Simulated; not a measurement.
LaSe (rock salt)

```cif
data_LaSe
_chemical_formula_sum 'La1 Se1'
_space_group_name_H-M_alt 'P 1'
_space_group_IT_number 1
_cell_length_a 4.31833
_cell_length_b 4.31833
_cell_length_c 4.31833
_cell_angle_alpha 60.000
_cell_angle_beta 60.000
_cell_angle_gamma 60.000
loop_
_space_group_symop_operation_xyz
  'x, y, z'
loop_
_atom_site_label
_atom_site_type_symbol
_atom_site_fract_x
_atom_site_fract_y
_atom_site_fract_z
_atom_site_occupancy
La1 La 0.00000 0.00000 0.00000 1
Se1 Se 0.50000 0.50000 0.50000 1
```

The volume is varied about the relaxed value V₀ at fixed cell shape. Symmetry pins the atoms to their sites.

Level of theory: r2SCAN (plane waves to 500 eV, PAW, scalar-relativistic). k mesh 13×13×13 (Γ-centred), Fermi-Dirac smearing 0.05 eV. E stands for the smeared free energy. LaSe is run without spin polarisation. LaSe was relaxed with its symmetry unable to fall. ΔE is measured from the relaxed starting cell.

### Question
What ΔE (kJ/mol of atoms) does the calculation give at V/V₀ = 0.840, 0.880, 1.040, 1.080, 1.120, 1.160?

### Answer
```
V/V₀   ΔE (kJ/mol of atoms)
-----  --------------------
0.840                  21.8
0.880                  11.3
1.040                   0.9
1.080                   3.5
1.120                   7.3
1.160                  12.1
```

(Under strain, the slope of the energy per volume gives the stress and its curvature an elastic modulus.)
